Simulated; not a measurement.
Input file for the unnamed code:

Unnamed-code input:
```yaml
crystal:
  lattice:
    - [3.7720449491, 0.0, 0.0]
    - [0.0, 3.7720449491, 0.0]
    - [0.0, 0.0, 3.7720449491]
  atoms:
    - { symbol: Si, position: [0.5, 0.5, 0.5] }
    - { symbol: Si, position: [0.0, 0.0, 0.0] }
    - { symbol: O, position: [0.25, 0.25, 0.25] }
    - { symbol: O, position: [0.25, 0.75, 0.75] }
    - { symbol: O, position: [0.75, 0.75, 0.25] }
    - { symbol: O, position: [0.75, 0.25, 0.75] }
kpoints:
  mp_grid: { grid: [6, 6, 6] }
hamiltonian:
  xc: hse06
  pseudopotentials: { paw: { folder: ./paw }, kind: paw }
scf:
  occupations: { method: fixed }
checkpoint: { read: static.run }
output: { bader: true, populations: true }
```

Output (shortened):

```
WARN checkpoint.read: basis.xc_grid differs: saved 2, current 1 (points along each axis for each point of the dense box …
WARN checkpoint.read: where the exact-exchange loop starts from the saved orbitals it accepts no state on its first cycle, because this run solves another …
Pseudopotentials: kind: paw
Pseudopotential: Si, paw, valence charge 4
Pseudopotential: O, paw, valence charge 6
Functional definition: HSE06
davidson cushion auto → on  (no smearing: the cushion is to keep the highest requested band from converging to the state above it …
Crystal: 6 atoms, lattice volume = 53.670 Å³
Basis set: ecut = 420 eV, 1021 PW (Γ)
Bands: 22, of which v1, the nominal top of the filled ones, is band 16 counted from 1 (15 counted from 0)
Symmetry: 48 space group operations
Space group: Pn-3m (ITA 224), of the structure as read, at distance tolerance 3.8e-5 Å
k-points: 20 of 216
PAW frozen core: Si, regenerated for the run's functional, and the local potential with it
PAW frozen core: O, regenerated for the run's functional, and the local potential with it
Initial density: read from a saved state, or passed on in memory by an earlier SCF of this step, an earlier step, the calling program or the single point that …
Initial wavefunctions: those read from a saved state, or passed on in memory by an earlier step or the calling program
Eigensolver: davidson
Functional: x = pbe(κ = 0.804, μ = 0.2195149727645171) + 0.25 (exact − pbe) at short range (hse, ω = 0.20786987370883472 Å⁻¹), c = pbe(β = 0.06672455060314922); HSE06 as pw.x's `hse` composes it (authors' and Libxc's form: `xc: wpbeh`)
Exchange kernel: α = 0.2500, screened, ω = 0.2079 Å⁻¹, Wigner–Seitz truncation, v(0) = 1046.5744 eV·Å³, q-mesh 6×6×6, nearest image of the exchange supercell L …
Frozen-core exchange: fock
iter 1 solved again at ethr=2.06e-10 eV; its pass at ethr=1.00e-1 eV (dr2=6.60e-8 eV) is discarded
SCF iter   1: F=—  HF=-3546.544457 eV  |F-HF|=—  |Δ(HF+E_count)|=         —  Δρ=2.92e-5  dr2=3.19e-7  ethr=2.06e-10  ⟨swp⟩=4.6  Hψ=2290  notcnv=0
preconditioner: auto → none
SCF iter   2: F=-3546.544457 eV  HF=-3546.544457 eV  |F-HF|=1.22e-8  |Δ(HF+E_count)|=   9.56e-8  Δρ=6.29e-6  dr2=4.34e-8  ethr=2.06e-10  ⟨swp⟩=4.0  Hψ=1620  notcnv=0
SCF 1 converged in 2 iterations: F = -3546.544457 eV  dr2 = 4.34e-8
hybrid outer 1: dexx = +2.179e-8 eV, tail = 1.46e-6 eV
Crystal: 6 atoms, lattice volume = 53.670 Å³
Initial density: handed on by an earlier stage of this run
Initial wavefunctions: those handed on with the density
Exchange kernel: α = 0.2500, screened, ω = 0.2079 Å⁻¹, Wigner–Seitz truncation, v(0) = 1046.5744 eV·Å³, q-mesh 6×6×6, nearest image of the exchange supercell L …
Frozen-core exchange: fock
SCF iter   1: F=—  HF=-3546.544504 eV  |F-HF|=—  |Δ(HF+E_count)|=         —  Δρ=3.07e-5  dr2=3.72e-7  ethr=2.27e-8  ⟨swp⟩=2.0  Hψ=980  notcnv=0
preconditioner: auto → none
iter 2 solved again at ethr=4.71e-11 eV; its pass at ethr=1.16e-9 eV (dr2=1.51e-8 eV) is discarded
SCF iter   2: F=-3546.544504 eV  HF=-3546.544504 eV  |F-HF|=1.48e-8  |Δ(HF+E_count)|=   1.17e-7  Δρ=7.89e-6  dr2=1.74e-8  ethr=4.71e-11  ⟨swp⟩=3.5  Hψ=2316  notcnv=0
SCF 2 converged in 2 iterations: F = -3546.544504 eV  dr2 = 1.74e-8
hybrid outer 2: dexx = +1.687e-8 eV, tail = 3.92e-8 eV, Δε = 5.58e-4 eV (about 2.65e-4 eV left of the loop's levels)
hybrid SCF converged: 2 outer / 4 inner (+0 warm-up), last move |dexx| = 1.69e-8 eV, tail = 3.92e-8 eV
Stability not checked (fock_operator)
Free energy (F): -3546.544504 eV
Frozen-core exchange: fock
Harris-Foulkes:  -3546.544504 eV  (|F-HF|=1.48e-8)
Internal energy: -3546.544504 eV  (E = F + TS)
E sigma→0 (E₀):  -3546.544504 eV
Fermi energy:    6.177839 eV
--- Per-component energies (eV) ---
  E_band       = -55.525195
  E_kinetic    = 785.465092
  E_local      = -1355.192716  (includes V_loc(G=0)·N_el)
  E_nonlocal   = 246.921755
  E_hartree    = 488.760901
  E_xc         = -324.047834
  E_vxc        = -372.111049  (∫ρ·V_xc dr)
  E_exx        = -92.304958  (= α·E_x^exact, valence–valence)
  E_paw        = -1666.514344  (= ΣΔE_a)
  E_vpaw       = -153.528768  (= ΣTr[D̂ρ^β])
  E_aug_tail   = 0.003387  (compensation charges beyond the density's cutoff)
  E_ewald      = -1629.410914
  E_core_change = -0.224872  (= ΣΔE_core)
  E_smearing   =  0.000000  (= −TS)
  E_closure    =  0.000000  (closes the sum)
  Σ components = -3546.544504   (vs F -3546.544504, Δ=0.00e0)
  [band-id]    e_kinetic+e_local+e_nonlocal+2·e_hartree+e_vxc+2·e_exx+e_vpaw+e_augmentation_tail = -55.530413   (vs E_band -55.525195, Δ=-5.22e-3)
--- Band table (eV; the first three rows and the last of 20) ---
  k-point 0: bands = ["-15.9538", "-12.8025", "-12.8025", "-12.8025", "-4.4299", "0.1922", "0.1922", "0.1922", "1.1134", "1.1134", "5.0135", "5.0135", "5.0135", "5.5790", "5.5790", "5.5790", "13.0676", "13.5270", "13.5270", "13.5270"]
  k-point 1: bands = ["-15.7885", "-13.0855", "-12.7896", "-12.7896", "-4.1243", "-0.1703", "0.1629", "0.1629", "1.3126", "1.3210", "4.6557", "4.8801", "4.8801", "5.0781", "5.4663", "5.4663", "13.7180", "13.9750", "14.1813", "14.1813"]
  k-point 2: bands = ["-15.3137", "-13.7805", "-12.7635", "-12.7635", "-3.3207", "-1.0897", "0.0953", "0.0953", "1.8883", "1.9223", "3.7821", "3.9926", "4.7047", "4.7047", "5.2098", "5.2098", "15.0495", "15.0532", "15.6576", "15.6576"]
  k-point 19: bands = ["-14.1570", "-13.3418", "-13.3418", "-13.3418", "-5.1917", "-1.4863", "-1.4863", "-1.4863", "2.6843", "2.6843", "2.6843", "5.4161", "5.4161", "6.1778", "6.1778", "6.1778", "15.1985", "18.1069", "18.1069", "18.1069"]
  band table: 20 of 20 bands, residual norms ≤ 1.0e-3 eV
  guard bands above this table: 2 of the run's 22 bands. The solve was not asked for them (output.publish_guard_bands: true or output.eigenvalues …
--- Löwdin populations: 6 sites ---
  site symbol       q [e]
     0     Si      2.2695
     1     Si      2.2695
     2      O      6.7625
     3      O      6.7625
     4      O      6.7625
     5      O      6.7625
  spilling = 0.012838 (of n_electrons = 32.000000)
--- Bader charges: 6 sites ---
  site symbol  charge [e]  shift [e]
     0     Si      3.3456     0.0106
     1     Si      3.3456     0.0106
     2      O     -1.6728     0.0053
     3      O     -1.6728     0.0053
     4      O     -1.6728     0.0053
     5      O     -1.6728     0.0053
  shift: an alarm, by how much a part of what the PAW files miss would move the charge. Where it is large, compare
  with a run on PAW files of another source; a small one proves nothing
  estimated error of the sums over rays = 3.5e-4 e
```

Cost: very roughly 60 core-seconds on shared cores.

The first step of the workflow began from a Materials Project structure, measured or hypothetical; the Crystallography Open Database copy checked does not list it. It is not the phase usual at ambient conditions (space group No. 92, 152, 154). The HSE06 relaxation kept the symmetry of its start; its stability against distortions is not shown here.

Potentials: the earlier of the program's two PAW sets. The files were generated under PBE; for other functionals the program regenerates the frozen cores, and for LDA and PBEsol the local potential too.

The unnamed code is a plane-wave DFT program.
